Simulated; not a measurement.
Formation energies at 0 K from plane-wave PAW PBE, against the elements in the same set-up, with no fitted corrections:

```csv
phase,ΔH_f (eV/atom)
"ZrSi2, Cmcm (Zr on 4c, Si on 4c, Si on 4c)",-0.665
"Zr3Si2, P4/mbm (Zr on 4h, Zr on 2a, Si on 4g)",-0.896
"ZrSi, Cmcm (Zr on 4c, Si on 4c)",-0.945
"Zr2Si, I4/mcm (Zr on 8h, Si on 4a)",-0.791
```

Question: Is Zr2Si, I4/mcm (Zr on 8h, Si on 4a) stable against these phases and the elements?

Answer: The lowest competing mixture is 0.83 Zr3Si2 + 0.17 Zr (fractions of atoms) at -0.746 eV/atom, so it lies 44 meV/atom below it and is stable within this set. The full set behind this holds at least three quarters of the ordered compounds of these elements in the selection from the Crystallography Open Database that was checked; others could change the result.

Standing as an ambient phase not checked: Zr2Si, I4/mcm (Zr on 8h, Si on 4a); Zr3Si2, P4/mbm (Zr on 4h, Zr on 2a, Si on 4g); ZrSi, Cmcm (Zr on 4c, Si on 4c). All cells were relaxed under the symmetry of their starts (and spin orders); stability against distortions was not tested throughout. Rows with no word on spin ran without spin polarisation. Scalar-relativistic: spin–orbit coupling is off unless named, which matters more the heavier the elements.

Potentials: the earlier of the program's two PAW sets.

Formation energies count from the lowest solids of the elements computed at the same level, not from gases.
